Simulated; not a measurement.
Here is the system:

TiP:
```
TiP
1.0
    3.03854     0.00000     0.00000
    0.00000     3.03854     0.00000
    0.00000     0.00000     3.03854
Ti P
1 1
Direct
  0.00000   0.00000   0.00000
  0.50000   0.50000   0.50000
```

This is the PBEsol-relaxed structure.

### Question
All from PBEsol in a plane-wave PAW code, unless another level is named. Give the highest zone-centre frequency.

### Answer
220 cm⁻¹.

### Question
Give the bulk modulus (Birch–Murnaghan fit).

### Answer
152 GPa.

### Question
Next, the elastic constants (relaxed ions, GPa)?

### Answer
C11 = 172, C12 = 143, C44 = -18.9.

Space group Pm-3m (CsCl type). A made-up cell: these elements were put on the sites of a structure type; neither database checked (COD, Materials Project) lists it. COD files the formula under space group No. 194. Its standing as an ambient phase is unchecked. Symmetry was held in the PBEsol relaxation. At this level the phase is mechanically unstable. No spin polarisation was allowed. As this level gives no gap, shear constants depend on the k-mesh and smearing (Fermi–Dirac, 0.1 eV here). As this level gives no gap, phonon frequencies hold no LO–TO term and depend on the k-mesh and smearing (Fermi–Dirac, 0.1 eV here).

Potentials: the earlier of the program's two PAW sets. The files were generated under PBE; for other functionals the program regenerates the frozen cores, and for LDA and PBEsol the local potential too.
